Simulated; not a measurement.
**Question.** GaAsO4 in space group P3_121 (No. 152; Ga on 3a, As on 3b, O on 6c, O on 6c) is relaxed with plane-wave PAW r²SCAN. What lattice parameters of the conventional cell result?

**Answer.** a = 4.998 Å, c = 11.440 Å.

**Question.** Give the free coordinates with the occupied sites.

**Answer.** In one choice of origin and axes:

```csv
atom,site,symmetry,x,y,z
Ga,3a,.2.,0.5489,0.5489,0.0000
As,3b,.2.,0.5509,0.5509,0.5000
O,6c,1,0.2957,0.3970,0.1283
O,6c,1,0.0800,0.6824,0.2836
```

**Question.** Is it a metal or does it have a gap at this level?

**Answer.** A gap of 4.13 eV, indirect.

The first step of the workflow began from a Materials Project structure, measured or hypothetical; the Crystallography Open Database files this formula in space group No. 152, but the cells were not matched. Whether it is the stable phase at ambient conditions was not checked. The r²SCAN relaxation kept the symmetry of its start; its stability against distortions is not shown here. Scalar-relativistic: spin–orbit coupling is off unless named, which matters more the heavier the elements.

Potentials: the later of the program's two PAW sets.
